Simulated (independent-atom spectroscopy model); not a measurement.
# X-ray reflectivity of BaTiO₃ / Si

Model calculation of the specular X-ray reflectivity by Parratt recursion with Névot-Croce roughness and Henke factors; no beam divergence or background; θ is the grazing angle of incidence, not 2θ. Photon energy 8047.8 eV; layers from the top.

| layer | density (g/cm³) | thickness (nm) | roughness of its top (nm) |
| --- | --- | --- | --- |
| BaTiO₃ | 5.31 | 3.75 | 0.4 |
| Si | 2.33 | substrate | 0.68 |

```
θ (°)  log₁₀ R
  0.1    -0.03
 0.15    -0.06
  0.2    -0.10
 0.25    -0.59
  0.3    -0.90
 0.35    -1.12
  0.4    -1.30
 0.45    -1.47
  0.5    -1.63
 0.55    -1.79
  0.6    -1.94
 0.65    -2.10
  0.7    -2.26
 0.75    -2.42
  0.8    -2.59
 0.85    -2.77
  0.9    -2.95
 0.95    -3.14
    1    -3.34
 1.05    -3.54
  1.1    -3.73
 1.15    -3.90
  1.2    -4.04
 1.25    -4.12
  1.3    -4.16
 1.35    -4.18
  1.4    -4.19
 1.45    -4.20
  1.5    -4.22
 1.55    -4.24
  1.6    -4.28
 1.65    -4.33
  1.7    -4.39
 1.75    -4.46
  1.8    -4.53
 1.85    -4.62
  1.9    -4.71
 1.95    -4.80
    2    -4.90
 2.05    -5.01
  2.1    -5.11
 2.15    -5.21
  2.2    -5.31
 2.25    -5.40
  2.3    -5.48
 2.35    -5.55
  2.4    -5.62
 2.45    -5.68
  2.5    -5.74
 2.55    -5.79
  2.6    -5.84
 2.65    -5.90
  2.7    -5.96
 2.75    -6.02
  2.8    -6.08
 2.85    -6.15
  2.9    -6.21
 2.95    -6.29
    3    -6.36
 3.05    -6.43
```

The reflectivity stays below one half from 0.25° on. Away from its ends the grid shows no minima deeper than 0.02 in log₁₀ R, and log₁₀ R is -6.4 at 3.05°.
